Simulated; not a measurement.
## How far is this Hf4WF from the hull?

The calculation used an electronic-structure code, DFT PBE, scalar-relativistic, plane waves, PAW. Settings: cutoff 420 eV, Γ-centred meshes spaced at most about 0.3 Å⁻¹, and about 0.25 Å⁻¹ or finer for metals (2π included), Gaussian smearing. No spin polarisation.

Formation energies are uncorrected and refer to the elements' standard structures at the same level (F₂ as a molecule).

These are static total energies at zero pressure. Spin–orbit coupling, which can matter for Hf and W, is left out. A magnetic state wasn't ruled out in cells without spin, among them Hf4WF F-43m.

The competitors are the elements and 5 reference phases of this chemical system (from databases or known types: HfF4, HfW2, WF2, WF4, WF6), relaxed at the same level; other known phases may be missing.

The candidate was reached from: LuInNi4 type (F-43m).

```
CELL_PARAMETERS angstrom
0.00000 3.98865 3.98865
3.98865 0.00000 3.98865
3.98865 3.98865 0.00000
ATOMIC_POSITIONS crystal
Hf 0.61583 0.12806 0.12806
Hf 0.12806 0.12806 0.12806
Hf 0.12806 0.12806 0.61583
Hf 0.12806 0.61583 0.12806
W 0.50000 0.50000 0.50000
F 0.75000 0.75000 0.75000
```

The lowest competing mixture at this composition:

```json
{"phase": "Hf", "space group": "-", "source": "element", "share of atoms": "0.5417", "ΔE_f (eV/atom)": "-0.0012"}
{"phase": "HfF4", "space group": "C2/c (No. 15)", "source": "Materials Project", "share of atoms": "0.2083", "ΔE_f (eV/atom)": "-3.710"}
{"phase": "HfW2", "space group": "Fd-3m (No. 227)", "source": "COD", "share of atoms": "0.2500", "ΔE_f (eV/atom)": "-0.164"}
```

The lowest database cell of Hf (-0.0012) lies slightly below the reference, hence the non-zero entry.

Q: What are the hull's energy here, the candidate's formation energy and its margin?

A: The hull lies at -0.814 eV/atom, the weighted sum of the last column. The candidate has 0.840 eV/atom, which is 1.65 eV/atom above it. The candidate matches no cell in the subsets of the Crystallography Open Database and the Materials Project at hand. The margin is far too high for a likely synthesis.
